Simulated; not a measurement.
A generated cell, in the space group of a known form (sites not compared), of Y2Ti2O7: Fd-3m, origin choice 1 (No. 227), cF88; a = 10.0470 Å, b = 10.0470 Å, c = 10.0470 Å, α = 90.00°, β = 90.00°, γ = 90.00°; Y 16d (0.625, 0.625, 0.625); Ti 16c (0.125, 0.125, 0.125); O 48f (0.000, 0.000, 0.205); O 8b (0.500, 0.500, 0.500). The numbers are results of PBEsol (plane waves to 420 eV, PAW, scalar-relativistic), not measurements. Element references, the lowest calculated here: Y (R-3m, not the ambient form), Ti (P6₃/mmc), O (C2/m, ferromagnetic, forced by one molecule a cell; α-O2 is antiferromagnetic); gases are represented by their molecular solids.

**Question.** Give the formation energy of this Fd-3m form of Y2Ti2O7 from the elements at the level PBEsol.

**Answer.** -3.43 eV/atom.

A lower structure of this composition may exist.

Static energies, no anion corrections, no zero-point energy. Values are rounded to 0.01 eV/atom. Not shown to be the ambient phase of their composition (a lower form may be missing, and a cell relaxed within its start's symmetry can be a saddle point): Y2Ti2O7 (Fd-3m). The compounds carry no spin polarisation.
